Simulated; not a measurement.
Phonons of TiPbO₃ (tetragonal-perovskite type, space group P4mm) at Γ, X = (0.5, 0.0, 0.0), M = (0.5, 0.5, 0.0), Z = (0.0, 0.0, 0.5).

TiPbO$_{3}$ (tetragonal-perovskite type, space group P4mm)

```xyz
5
Lattice="3.8391 0.0000 0.0000 0.0000 3.8391 0.0000 0.0000 0.0000 4.7815" Properties=species:S:1:pos:R:3 pbc="T T T"
Ti     1.9195     1.9195     2.3002
Pb     0.0000     0.0000     0.1916
O      1.9195     1.9195     4.0402
O      1.9195     0.0000     1.7689
O      0.0000     1.9195     1.7689
```

Computed with PBE (plane waves to 420 eV, PAW, scalar-relativistic). DFPT wavenumbers on a 6×6×6 k mesh, in cm⁻¹; i marks imaginary ones, q is in fractions of the reciprocal vectors of the cell shown, and the three acoustic modes at Γ are left out. The non-analytic (LO-TO) term is not included, so polar modes at Γ have their transverse values. The program warned that its band solver left a few bands short of their tolerance. Spin-orbit coupling is left out, though Pb is heavy. TiPbO3 is run without spin polarisation. TiPbO3 was relaxed with its symmetry unable to fall.

```json
[
 {"q": "Γ", "wavenumbers (cm⁻¹)": "94 (×2), 168, 240 (×2), 255 (×2), 263, 403, 497 (×2), 754"},
 {"q": "X = (0.5, 0.0, 0.0)", "wavenumbers (cm⁻¹)": "54, 64, 94, 130, 173, 220, 261, 289, 307, 344, 354, 445, 476, 611, 750"},
 {"q": "M = (0.5, 0.5, 0.0)", "wavenumbers (cm⁻¹)": "73 (×2), 77, 126 (×2), 143, 251, 288 (×2), 363, 386 (×2), 477, 686, 753"},
 {"q": "Z = (0.0, 0.0, 0.5)", "wavenumbers (cm⁻¹)": "42 (×2), 87, 134 (×2), 170, 179 (×2), 271, 280 (×2), 457, 495 (×2), 868"}
]
```

The structure shows no imaginary mode at these points (lowest 42 cm⁻¹ at Z = (0.0, 0.0, 0.5)); other wave vectors were not tested.

Highest mode: 868 cm⁻¹ at Z = (0.0, 0.0, 0.5).
